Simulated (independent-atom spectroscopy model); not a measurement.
# X-ray reflectivity of Sn / GaAs

Simulated: specular X-ray reflectivity by Parratt recursion with Névot-Croce roughness and Henke factors; no beam divergence or background; θ is the grazing angle of incidence, not 2θ. Photon energy 17479.3 eV; layers from the top.

| layer | density (g/cm³) | thickness (nm) | roughness of its top (nm) |
| --- | --- | --- | --- |
| Sn | 6.38 | 3.35 | 0.52 |
| GaAs | 5.32 | substrate | 0.59 |

(θ (°), log₁₀ R): (0.100, -0.03), (0.150, -0.41), (0.200, -1.34), (0.250, -1.83), (0.300, -2.22), (0.350, -2.57), (0.400, -2.90), (0.450, -3.21), (0.500, -3.51), (0.550, -3.79), (0.600, -4.02), (0.650, -4.22), (0.700, -4.39), (0.750, -4.55), (0.800, -4.72), (0.850, -4.89), (0.900, -5.08), (0.950, -5.29), (1.000, -5.52), (1.050, -5.75), (1.100, -5.99), (1.150, -6.21), (1.200, -6.43), (1.250, -6.63), (1.300, -6.81), (1.350, -7.00), (1.400, -7.20), (1.450, -7.40), (1.500, -7.63), (1.550, -7.86), (1.600, -8.11), (1.650, -8.36), (1.700, -8.62), (1.750, -8.87)

The reflectivity stays below one half from 0.15° on. Away from its ends the grid shows no minima deeper than 0.02 in log₁₀ R, and log₁₀ R is -8.9 at 1.75°.
